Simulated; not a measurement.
Au (fcc, Cu type)

```
Au
1.0
    0.00000     2.07863     2.07863
    2.07863     0.00000     2.07863
    2.07863     2.07863     0.00000
Au
1
Direct
  0.00000   0.00000   0.00000
```

The relaxed cell is deformed in two ways at once: its volume V is scaled, and at that volume it is stretched along z (the c axis of the conventional cell) so that c/a changes. Fractional atomic positions are held.

Level of theory: PBE (plane waves to 420 eV, PAW, scalar-relativistic). k mesh 19×19×19 (Γ-centred), Fermi-Dirac smearing 0.05 eV. Stress and pressure are positive under compression. With partly filled bands, the response to shear is sensitive to the k mesh, so small differences along c/a are uncertain. Au was relaxed with its symmetry unable to fall. Spin-orbit coupling is left out, though Au is heavy. The PAW data are the program's earlier set.

At one point of the scan the stress tensor (GPa) is:

```
   -4.8      0.0      0.0
    0.0     -4.8      0.0
    0.0      0.0     -4.9
```

**Question.** Which point is it?
(A) V/V₀ = 1.040, (c/a)/(c/a)₀ = 1.080
(B) V/V₀ = 1.040, (c/a)/(c/a)₀ = 0.960
(C) V/V₀ = 1.020, (c/a)/(c/a)₀ = 1.040
(D) V/V₀ = 1.020, (c/a)/(c/a)₀ = 1.080

**Answer.** B, V/V₀ = 1.040, (c/a)/(c/a)₀ = 0.960

(A scan under strain: stresses follow from slopes of the energy per volume, elastic moduli from its curvatures.)
